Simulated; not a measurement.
With the unnamed program at the PBEsol level (PAW), Si in the cubic phase (Fd-3m; Si on 8a, Si on 32e, Si on 96g) relaxes to a = 14.624 Å. Si on 8a has 4 nearest neighbours from 2.75 Å (tetrahedral).

The Kohn–Sham gap is 0.43 eV (indirect). The valence maximum lies at Γ and the conduction minimum on the Γ–X line, 95 % of the way from Γ (6 equivalent valleys). The screened hybrid HSE06 puts the gap at 1.03 eV. The electron mass is 0.21, 0.27, 0.27 mₑ (principal values).

An equation-of-state fit gives a bulk modulus of 65.5 GPa. The relaxed-ion elastic constants in GPa are C11 = 107, C12 = 45.2, C44 = 40.6. The elastic constants imply a Debye temperature near 493 K.

The workflow started from a Materials Project entry (that database holds measured and hypothetical structures alike). Its sites differ from those of the usual phase in this space group: another stacking or structure type. Symmetry was held in the PBEsol relaxation; its stability against distortions is not shown here.

Potentials: the later of the program's two PAW sets.
